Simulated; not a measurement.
Input file for the program:

Input:
```yaml
crystal:
  lattice:
    - [0.0, 2.7728831983, 2.7728831983]
    - [2.7728831983, 0.0, 2.7728831983]
    - [2.7728831983, 2.7728831983, 0.0]
  atoms:
    - { symbol: Ca, position: [0.0, 0.0, 0.0] }
kpoints:
  mp_grid: { grid: [13, 13, 13] }
  band_path:
    path:
      - [[0.0, 0.0, 0.0], [0.5, 0.0, 0.5], [0.625, 0.25, 0.625]]  # Γ-X-U
      - [[0.375, 0.375, 0.75], [0.0, 0.0, 0.0], [0.5, 0.5, 0.5], [0.5, 0.25, 0.75], [0.5, 0.0, 0.5]]  # K-Γ-L-W-X
    npoints: 18
hamiltonian:
  xc: r2scan
  dispersion: d4
  pseudopotentials: { kind: paw }
scf:
  n_extra_bands: 8
  convergence: { dr2_threshold: 0.0000000001 }
  occupations: { method: gaussian, width: 0.1 }
checkpoint: { write: metal.run }
output:
  forces: true
  stress: true
  eigenvalues: true
  cutoff_correction: 700 eV
  dos:
    e_range: [-15.0, 12.0]
    de: 0.05
    nscf_kmesh: { grid: [19, 19, 19] }
    projected: { site_lists: { cell: [Ca] } }
```

Output (shortened):

```
Pseudopotential: Ca, paw, valence charge 10
Functional definition: r2SCAN
Crystal: 1 atoms, lattice volume = 42.641 Å³
Basis set: ecut = 500 eV, 1067 PW (Γ), exchange–correlation on 120×120×120 points (64 copies of the dense FFT grid, shifted against one another)
Bands: 13, of which v1, the nominal top of the filled ones, is band 5 counted from 1 (4 counted from 0)
Symmetry: 48 space group operations
Space group: Fm-3m (ITA 225), of the structure as read, at distance tolerance 3.5e-5 Å
k-points: 84 of 2197
SCF iter   1: F=—  HF=-1821.714705 eV  |F-HF|=—  |Δ(HF+E_count)|=         —  Δρ=4.48e-3  dr2=9.06e-3  dr2_τ=1.13e-3  ethr=1.77e-3  ⟨swp⟩=7.2  Hψ=8585  notcnv=0  defer=32
preconditioner: auto → none
SCF iter   2: F=—  HF=-1821.732191 eV  |F-HF|=—  |Δ(HF+E_count)|=   1.75e-2  Δρ=2.42e-3  dr2=3.36e-3  dr2_τ=6.32e-5  ethr=9.06e-5  ⟨swp⟩=3.0  Hψ=2570  notcnv=0  defer=195
SCF iter   3: F=—  HF=-1821.731804 eV  |F-HF|=—  |Δ(HF+E_count)|=   3.87e-4  Δρ=2.37e-4  dr2=3.30e-5  dr2_τ=9.68e-6  ethr=3.36e-5  ⟨swp⟩=2.4  Hψ=1674  notcnv=0  defer=195
SCF iter   4: F=—  HF=-1821.731849 eV  |F-HF|=—  |Δ(HF+E_count)|=   4.46e-5  Δρ=7.12e-5  dr2=1.83e-6  dr2_τ=3.21e-7  ethr=3.30e-7  ⟨swp⟩=2.0  Hψ=1250  notcnv=0  defer=195
SCF iter   5: F=—  HF=-1821.731849 eV  |F-HF|=—  |Δ(HF+E_count)|=   9.23e-8  Δρ=1.79e-5  dr2=7.43e-8  dr2_τ=1.18e-8  ethr=1.83e-8  ⟨swp⟩=2.7  Hψ=1285  notcnv=0  defer=195
SCF iter   6: F=—  HF=-1821.731849 eV  |F-HF|=—  |Δ(HF+E_count)|=   3.62e-7  Δρ=2.35e-6  dr2=2.33e-9  dr2_τ=2.60e-10  ethr=7.43e-10  ⟨swp⟩=3.0  Hψ=1332  notcnv=0  defer=195
SCF iter   7: F=-1821.731849 eV  HF=-1821.731849 eV  |F-HF|=3.12e-11  |Δ(HF+E_count)|=  4.33e-10  Δρ=2.90e-7  dr2=3.63e-11  dr2_τ=3.31e-12  ethr=1.00e-12  ⟨swp⟩=7.4  Hψ=5451  notcnv=0
WARN: dispersion: an atom stands within reach of a switch of its C6 between two reference coordination numbers of its element …
SCF 1 converged in 7 iterations: F = -1821.731849 eV  dr2 = 3.63e-11
NSCF: frozen V_eff on 110 k-points
NSCF: frozen V_eff on 220 k-points
SCF converged after 7 iterations
Free energy (F): -1821.731849 eV
Harris-Foulkes:  -1821.731849 eV  (|F-HF|=3.12e-11)
Internal energy: -1821.725532 eV  (E = F + TS)
E sigma→0 (E₀):  -1821.728690 eV
Entropy (-TS):   -0.006317 eV (-6.317 meV/atom)
Estimated correction to a cutoff of 700 eV: -0.001329 eV
Fermi energy:    4.895590 eV
--- Per-component energies (eV) ---
  E_band       = -184.861645
  E_kinetic    = 274.991051
  E_local      = -849.442839  (includes V_loc(G=0)·N_el)
  E_nonlocal   = 63.145302
  E_hartree    = 283.604571
  E_xc         = -134.841365
  E_vxc        = -191.184351  (∫ρ·V_xc dr)
  E_paw        = -863.674073  (= ΣΔE_a)
  E_vpaw       = -61.152428  (= ΣTr[D̂ρ^β])
  E_aug_tail   = -0.000004  (compensation charges beyond the density's cutoff)
  E_vtau       = 11.572527  (kinetic-family band-sum trace: ∫τ·v_τ [+ j·A + Jᵃ·Aᵃ] dr)
  E_ewald      = -595.232324
  E_disp       = -0.055185  (pairwise vdW)
  E_core_change = -0.220665  (= ΣΔE_core)
  E_smearing   = -0.006317  (= −TS)
  E_closure    = 0.000000  (closes the sum)
  Σ components = -1821.731849   (vs F -1821.731849, Δ=0.00e0)
  [band-id]    e_kinetic+e_local+e_nonlocal+2·e_hartree+e_vxc+e_vpaw+e_augmentation_tail+e_vtau = -184.861599   (vs E_band -184.861645, Δ=4.57e-5)
--- Forces (eV/Å), atoms counted from 1 ---
  atom   1  Ca     0.00000000     0.00000000     0.00000000
  max |Σ_I F_I| component: 0.0 eV/Å
--- Stress (GPa, compression-positive) ---
        0.000042       0.000000       0.000000
        0.000000       0.000042       0.000000
        0.000000       0.000000       0.000042
  P = ⅓ Tr σ = 0.0000 GPa (0.000 kbar)
--- Band table (eV; the first three rows and the last of 84) ---
  k-point 0: bands = ["-38.9199", "-18.9449", "-18.9449", "-18.9449", "0.6295", "7.5861", "7.5861", "7.5861", "8.6977", "8.6977", "14.4518", "16.6716", "16.6716"]
  k-point 1: bands = ["-38.9191", "-18.9531", "-18.9460", "-18.9460", "0.7356", "7.4616", "7.6260", "7.6260", "8.6610", "8.6610", "14.5753", "15.8449", "16.7469"]
  k-point 2: bands = ["-38.9169", "-18.9756", "-18.9490", "-18.9490", "1.0481", "7.1290", "7.7102", "7.7102", "8.6022", "8.6022", "14.3018", "15.0426", "16.9033"]
  k-point 83: bands = ["-38.9018", "-19.0423", "-19.0305", "-18.9951", "5.0525", "5.6740", "5.7079", "7.8731", "9.5221", "10.1994", "10.6956", "10.9076", "12.2290"]
```

Cost: roughly 17 core-seconds on shared cores.

The r²SCAN+D4 relaxation kept the symmetry of its start. The pairwise dispersion correction was not fitted to metals.

Potentials: the later of the program's two PAW sets.

The program is a plane-wave DFT code.
